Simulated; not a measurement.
Values for one crystal, relaxed and computed with PBEsol (plane waves, PAW); other levels are named.

| Property | Value |
|---|---|
| Volume per atom | 14.76 Å³ |
| Electronic character | metallic (no gap) |
| Formation energy from the elements (no fitted shifts) | 4.5 kJ/mol of atoms |
| Zone-centre stability | no imaginary mode at Γ |
| Mechanical stability | unstable (C has a negative eigenvalue) |
| Density of states at the Fermi level | 0.49 states/eV per atom (mean over ±0.08 eV) |
| Pressure derivative B′ | 4.6 |

Problem. Which of these materials gives this?
A. SiGe, CsCl type
B. AlP, CsCl type
C. AlRu2C, P6_3/mmc (Al on 2d, Ru on 4f, C on 2a)
D. CdTe, CsCl type

Solution. B, AlP, CsCl type

Space group Pm-3m (CsCl type). The start of the workflow was typed in or built on a structure type; neither database checked (COD, Materials Project) lists it. It is not the phase usual at ambient conditions (space group No. 216). Symmetry was held in the PBEsol relaxation. The volume moved by 16 % from the start of the relaxation. The references are the lowest solids computed at this level, not always the standard phases.

Potentials: the earlier of the program's two PAW sets. The files were generated under PBE; for other functionals the program regenerates the frozen cores, and for LDA and PBEsol the local potential too.
